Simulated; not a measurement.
Question: Each is relaxed and computed with r²SCAN (plane waves, PAW). Which is the only one with a gap?
(A) Sc3SnC, anti-perovskite
(B) SnO2, P4_2/nmc (Sn on 2a, O on 4d)
(C) SrSn2As2, R-3m (Sr on 3a, Sn on 6c, As on 6c)
(D) Lu3SnC, anti-perovskite

Answer: B, SnO2, P4_2/nmc (Sn on 2a, O on 4d). SnO2: gap 1.70 eV (indirect); Lu3SnC: metal; Sc3SnC: metal; SrSn2As2: metal. Constructed cells (a structure type filled with these elements, in neither database checked): SnO2, P4_2/nmc (Sn on 2a, O on 4d). Not the usual ambient phase: SnO2, P4_2/nmc (Sn on 2a, O on 4d). Standing as an ambient phase not checked: Lu3SnC, anti-perovskite; Sc3SnC, anti-perovskite; SrSn2As2, R-3m (Sr on 3a, Sn on 6c, As on 6c). Unstable at this level: SnO2, P4_2/nmc (Sn on 2a, O on 4d). All cells were relaxed under the symmetry of their starts (and spin orders); stability against distortions was not tested throughout. Rows with no word on spin ran without spin polarisation. Scalar-relativistic: spin–orbit coupling is off unless named, which matters more the heavier the elements.

Potentials: the later of the program's two PAW sets.
